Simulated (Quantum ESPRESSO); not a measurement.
Electric field gradients in CaHBr (changed cell)

```
CaBrH
1.0
    3.83729     0.00000     0.00000
    0.00000     3.83729     0.00000
    0.00000     0.00000     8.27881
Ca H Br
2 2 2
Direct
  0.00000   0.50000   0.16161
  0.50000   0.00000   0.83839
  0.50000   0.50000   0.00000
  0.00000   0.00000   0.00000
  0.00000   0.50000   0.68084
  0.50000   0.00000   0.31916
```
The cell was made here from a computed Materials Project entry: Ca1 and its equivalents moved by 0.04 Å along (0.00, 0.00, 1.00), space group kept. The parent is CaHBr in P4/nmm; whether this form has been observed was not checked. Stability against distortions was not tested. The layers lie 3.0 Å apart; this gap hangs on dispersion, and neither it nor the stacking was checked against the measured crystal.

Computed: field gradients by the PAW reconstruction of the field gradient on a scalar-relativistic PBE ground state (a modified build of Quantum ESPRESSO, JTH datasets), 30 Ha, k-mesh 6×6×3 through Γ.

| site | site symmetry | Vzz (10²¹ V/m²) | η_Q | ∣C_Q∣ (MHz) |
|---|---|---|---|---|
| Ca (atoms 1, 2) | 4mm | 1.33 | 0.00 | 1.31 (⁴³Ca) |
| H (atoms 3, 4) | -4m2 | under 0.2 | – | under 0.013 (²H) |
| Br (atoms 5, 6) | 4mm | -4.90 | 0.00 | 37.1 (⁷⁹Br) |

Quadrupole moments taken as inputs (sizes, barn, from the tables of PySCF and pymatgen): ⁴³Ca 0.0408, ²H 0.00286, ⁷⁹Br 0.313.

Principal values are ordered |Vxx| ≤ |Vyy| ≤ |Vzz|, η = (Vxx − Vyy)/Vzz, and C_Q = eQVzz/h is given by its size. Cores are frozen. Against all-electron runs on small test molecules, this scheme's |Vzz| missed by −5 % on Br. Ca had no test against all-electron runs. The structure is static (0 K, no zero-point motion).
